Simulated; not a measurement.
Input:

GaN:
Space group P6₄22 (No. 181); a = b = 3.097 Å, c = 7.285 Å, α = β = 90.00°, γ = 120.00°

| atom | site | symmetry | x | y | z |
|---|---|---|---|---|---|
| Ga | 3d | 222 | 0.5000 | 0.0000 | 0.5000 |
| N | 3c | 222 | 0.5000 | 0.0000 | 0.0000 |

This is the LDA-relaxed structure.

Question: All from LDA in a plane-wave PAW code, unless another level is named. Predict the Born charges (a third of the trace).

Answer: Ga +2.97, N -2.97 e.

Question: What about the static dielectric constant ε0 (ions relaxed, cell fixed)?

Answer: 20.9 (xx = yy), 15.6 (zz).

Question: Give the electronic dielectric constant ε∞ (DFPT).

Answer: 7.24 (xx = yy), 7.57 (zz).

Space group P6_422. The start of the workflow was typed in or built on a structure type; neither database checked (COD, Materials Project) lists it. It is not the phase usual at ambient conditions (space group No. 186, 216). The LDA relaxation began from the trigonal HgO type and ended in this higher, hexagonal symmetry; of distortions, only those at the zone centre were tested. The volume moved by -25 % from the start of the relaxation. The relaxed crystal is a three-dimensional network of four-coordinate Ga and N. Spin–orbit coupling is left out wherever it is not named.

Potentials: the later of the program's two PAW sets.
